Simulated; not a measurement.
## MnGa4 and its competing phases

These are results of an electronic-structure code, DFT PBE, scalar-relativistic, plane waves, PAW, not measurements. All cells share a 420 eV cutoff and Γ-centred k meshes spaced at most about 0.3 Å⁻¹ (about 0.25 or finer for metals, 2π included). Spin is collinear.

The zero of energy is the elements' standard structures at the same level; no fitted shifts are applied.

Temperature and zero-point effects are left out. Another magnetic order may lie lower.

The competitors are the elements and 6 reference phases of this chemical system (from databases or known types: Mn2Ga5, Mn4Ga, MnGa, MnGa3, MnGa4, MnGa6), relaxed at the same level; other known phases may be missing.

The candidate was reached from: random cell.

```cif
data_structure
_symmetry_space_group_name_H-M 'P4/mmm'
_symmetry_Int_Tables_number 123
_cell_length_a 6.0340
_cell_length_b 6.0340
_cell_length_c 2.8388
_cell_angle_alpha 90.000
_cell_angle_beta 90.000
_cell_angle_gamma 90.000
_cell_volume 103.36
loop_
_atom_site_label
_atom_site_type_symbol
_atom_site_symmetry_multiplicity
_atom_site_Wyckoff_symbol
_atom_site_fract_x
_atom_site_fract_y
_atom_site_fract_z
_atom_site_occupancy
Mn1 Mn 1 a 0.00000 0.00000 0.00000 1
Ga1 Ga 4 n 0.79802 0.50000 0.00000 1
```

Task: Is it stable, and against what?

Result: Not the lowest form: another structure of the same formula lies lower. Its formation energy is 0.419 eV/atom. The lowest competing phase at this composition is this:

```
phase      space group             source  share of atoms  ΔE_f (eV/atom)
MnGa4  Im-3m (No. 229)  Materials Project          1.0000          -0.164
```

The candidate lies 0.58 eV/atom above this phase. The candidate matches no cell in the subsets of the Crystallography Open Database and the Materials Project at hand. The margin is far too high for a likely synthesis. It carries parallel moments up to 4.2 μB.
